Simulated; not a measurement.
Relaxed-ion elastic tensor of ScSiCN in space group P3m1 (No. 156; Sc on 1b, Si on 1c, C on 1b, N on 1c) in GPa (Voigt order), the unnamed program at the PBEsol level (PAW); density 3.39 g/cm³, 12.13 Å³ per atom.

```
     1     2    3     4     5     6
-  ---  ----  ---  ----  ----  ----
1  301   110  118   2.7   0.0   0.0
2  110   301  118  -2.7   0.0   0.0
3  118   118  228   0.0   0.0   0.0
4  2.7  -2.7  0.0  31.3   0.0   0.0
5  0.0   0.0  0.0   0.0  31.3   2.7
6  0.0   0.0  0.0   0.0   2.7  95.4
```

Problem. Is the crystal mechanically stable?

Solution. Yes: the smallest eigenvalue of C is 31.1 GPa.

Problem. Work out the Voigt, Reuss and Hill averages.

Solution. K_V = 169, K_R = 167, K_H = 168; G_V = 63.9, G_R = 49.7, G_H = 56.8 GPa.

Problem. Give Young's modulus, Poisson's ratio, Pugh's ratio and the universal anisotropy index.

Solution. E = 9KG/(3K + G) = 153 GPa; ν = 0.35; K/G = 2.96 (ductile by the Pugh limit of 1.75); A_U = 5G_V/G_R + K_V/K_R − 6 = 1.43.

Problem. Estimate the sound speeds and the Debye temperature.

Solution. v_l = √((K + 4G/3)/ρ) = 8480 m/s, v_t = √(G/ρ) = 4090 m/s, mean 4600 m/s; Θ = (h/k)(3n/4πV)^(1/3) v_m = 596 K.

Problem. How much does each axis shrink under pressure?

Solution. Linear compressibilities β_i = Σ_j S_ij (j = 1 to 3): x 1.7, y 1.7, z 2.7 per TPa.

The start of the workflow was typed in or built on a structure type; neither database checked (COD, Materials Project) lists it. Whether it is the stable phase at ambient conditions was not checked. Symmetry was held in the PBEsol relaxation; its stability against distortions is not shown here. No spin polarisation was allowed. The volume moved by -18 % from the start of the relaxation.

Potentials: the earlier of the program's two PAW sets. The files were generated under PBE; for other functionals the program regenerates the frozen cores, and for LDA and PBEsol the local potential too.
